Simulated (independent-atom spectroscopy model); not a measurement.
Simulated: angle-resolved photoelectron peak ratio of a uniform film on a substrate, with effective attenuation lengths from TPP-2M inelastic mean free paths (nominal band gaps) corrected for elastic scattering by the single-scattering albedo, Dirac-Hartree-Slater cross sections, magic-angle geometry in the dipole approximation. Angles are from the surface normal. Film TiO₂ (4.16 g/cm³) on InP (4.81 g/cm³), photon energy 9251.7 eV, peaks Ti 1s (film) and In 2p3/2 (substrate).

Attenuation lengths: 6.43 nm for the film peak in the film, 8.02 nm for the substrate peak in the film and 8.48 nm in the substrate.

Question: The model is R = R∞·[1 − exp(−d/(L_f cos θ))]/exp(−d/(L_s cos θ)), with L_f and L_s the lengths of the film and substrate peaks in the film, and R∞ = 1.066 the ratio of the two bulk signals. How thick is the film?

```
emission angle (°)  film/substrate ratio
                 0                  1.16
                10                  1.18
                20                  1.26
                30                  1.40
                40                  1.66
                45                  1.87
                50                  2.15
                55                  2.57
```

Answer: d = 5.3 nm. At normal emission 1 − exp(−d/L_f) = 0.561 and exp(−d/L_s) = 0.517, which gives R ≈ 1.16.
